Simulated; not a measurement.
Ni:
```xyz
1
Lattice="0.0000 1.7402 1.7402 1.7402 0.0000 1.7402 1.7402 1.7402 0.0000" Properties=species:S:1:pos:R:3 pbc="T T T"
Ni     0.0000     0.0000     0.0000
```
The run started spin-polarised and ended ferromagnetic.

Relaxed with r²SCAN. Special points in fractions of this cell's reciprocal vectors: Γ (0.000, 0.000, 0.000); X (0.500, 0.000, 0.500); U (0.625, 0.250, 0.625); K (0.375, 0.375, 0.750); L (0.500, 0.500, 0.500); W (0.500, 0.250, 0.750).

**Question.** List band energies near the Fermi level at these points for the unnamed program at the r²SCAN level (PAW).

**Answer.** In eV from the Fermi level; up to four levels below and two above (degenerate sets whole), none deeper than 8.9 eV; points with the same levels are listed once. … stands for higher levels left out, not all of them empty: the e_g doublet at Γ (both spins) and the s–p level at L ↑ are occupied and lie between the listed levels and the Fermi level.

```
k                      below        above
---  -----------------------  -----------
Γ ↑        -3.10 -3.10 -3.10            …
X ↑  -4.96 -1.03 -1.03 -0.98            …
U ↑  -4.40 -2.72 -1.56 -1.29            …
L ↑  -3.02 -3.02 -1.11 -1.11            …
W ↑  -3.75 -3.75 -1.80 -1.02            …
Γ ↓        -1.70 -1.70 -1.70            …
X ↓        -4.92 -3.88 -0.15  0.59 0.59 …
U ↓  -4.09 -3.48 -1.64 -0.79       0.30 …
L ↓  -4.86 -2.06 -2.06 -0.80            …
W ↓  -3.92 -2.69 -2.69 -1.05       0.59 …
```

Space group Fm-3m (fcc (Cu type)). The cell was relaxed with r²SCAN under the symmetry of its start. Magnetic state: ferromagnetic, chosen from 3 collinear starts compared on coarse meshes (ties went to the first, and starts can fall back to one state), not a proven ground state. Textbook magnetic order: ferromagnetic. Other orbital occupations within this spin state were not tried. For itinerant 3d metals, meta-GGAs of the SCAN family and hybrids are commonly reported to give too large moments.

Potentials: the earlier of the program's two PAW sets. The files were generated under PBE; for other functionals the program regenerates the frozen cores, and for LDA and PBEsol the local potential too.
